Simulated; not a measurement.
ZnSnN2 in space group R-3m (No. 166; Sn on 3a, Zn on 3b, N on 6c) under volume change, LDA in a plane-wave PAW code, shape and atoms relaxed at each volume.

```tsv
V (Å³/atom)	E − E(relaxed) (meV/atom)	P (GPa)	gap on the k-mesh (eV)
9.857	64.6	23.19	1.03
10.182	27.0	14.12	0.91
10.507	[?]	[?]	[?]
10.832	0.0	0.01	0.68
11.157	[?]	[?]	[?]
11.482	21.4	-9.98	0.49
11.807	45.6	-13.79	0.33
```

### Question
Fill in the missing entries.

### Answer

- 10.507, E − E(relaxed) (meV/atom): 6.4
- 10.507, P (GPa): 6.46
- 10.507, gap on the k-mesh (eV): 0.79
- 11.157, E − E(relaxed) (meV/atom): 5.6
- 11.157, P (GPa): -5.42
- 11.157, gap on the k-mesh (eV): 0.58

### Question
What does a third-order Birch–Murnaghan fit give for V₀, B₀ and B′?

### Answer
V₀ = 10.83 Å³/atom, B₀ = 196 GPa, B′ = 4.7.

### Question
How does the gap respond to pressure, if its slope is taken from a straight-line fit against ln V over all seven volumes?

### Answer
dE_g/d ln V ≈ -3.7 eV, so dE_g/dP = −(dE_g/d ln V)/B₀ ≈ 19 meV/GPa (for the gap sampled on this mesh).

A made-up cell: these elements were put on the sites of a structure type; neither database checked (COD, Materials Project) lists it. Its standing as an ambient phase is unchecked. Symmetry was held in the LDA relaxation; its stability against distortions is not shown here. Spin–orbit coupling is left out wherever it is not named.

Potentials: the later of the program's two PAW sets.
